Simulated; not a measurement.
The start is a generated trial cell of YOF in the AFLOW prototype ABC_hP6_194_c_d_a (as in LiBC). The structure is fully relaxed (lattice and positions, P = 0) with PBEsol (plane waves to 420 eV, PAW, scalar-relativistic). The first steps use a coarse 8×8×3 k-mesh.

Starting cell:
```
CELL_PARAMETERS angstrom
      3.30237     0.00000     0.00000
     -1.65119     2.85994     0.00000
      0.00000     0.00000     8.46953
ATOMIC_POSITIONS crystal
  Y  0.00000 0.00000 0.00000
  Y  0.00000 0.00000 0.50000
  O  0.33333 0.66667 0.25000
  O  0.66667 0.33333 0.75000
  F  0.33333 0.66667 0.75000
  F  0.66667 0.33333 0.25000
```

How large is the pressure on the unrelaxed cell, and of which sign?

+8 GPa (positive: the cell is compressed).

By how much does the energy per atom fall from start to end?

1.93 eV/atom.

How do the shortest distances between atoms change?

The closest pairs of elements (up to four, under 3.6 Å), start → end: F–O 1.91 → 2.15 Å; F–Y 2.85 → 2.59 Å; O–Y 2.85 → 2.59 Å; Y–Y 3.30 → 2.87 Å.

Is the relaxed structure metallic? Give its gap.

Zero (metallic).

What does it relax into? Give the structure.


```cif
data_F2O2Y2
_chemical_formula_sum 'Y2 O2 F2'
_space_group_name_H-M_alt 'P63/mmc'
_space_group_IT_number 194
_space_group_name_Hall '-P 6c 2c'
_cell_length_a 3.72764
_cell_length_b 3.72764
_cell_length_c 5.74130
_cell_angle_alpha 90.000
_cell_angle_beta 90.000
_cell_angle_gamma 120.000
loop_
_atom_site_label
_atom_site_type_symbol
_atom_site_symmetry_multiplicity
_atom_site_Wyckoff_symbol
_atom_site_fract_x
_atom_site_fract_y
_atom_site_fract_z
_atom_site_occupancy
Y1 Y 2 a 0.00000 0.00000 0.00000 1
O1 O 2 c 0.33333 0.66667 0.25000 1
F1 F 2 d 0.66667 0.33333 0.25000 1
```

The space group stays P6₃/mmc (No. 194) (the run could not lower it), with 6 atoms in the primitive cell. Final values are on a 14×14×8 k-mesh of the relaxed cell. No spin polarisation in the result. The d or f electrons are treated with no Hubbard U.

The run could not lose the symmetry of its start, so the end can be a saddle point.

All atoms sit on sites fixed by symmetry, so only the cell could relax.

The relaxed structure here is a generated cell of YOF: the first start was made by placing the elements on the sites of a structure type, and the end was not matched to a known phase here, so it may be hypothetical.
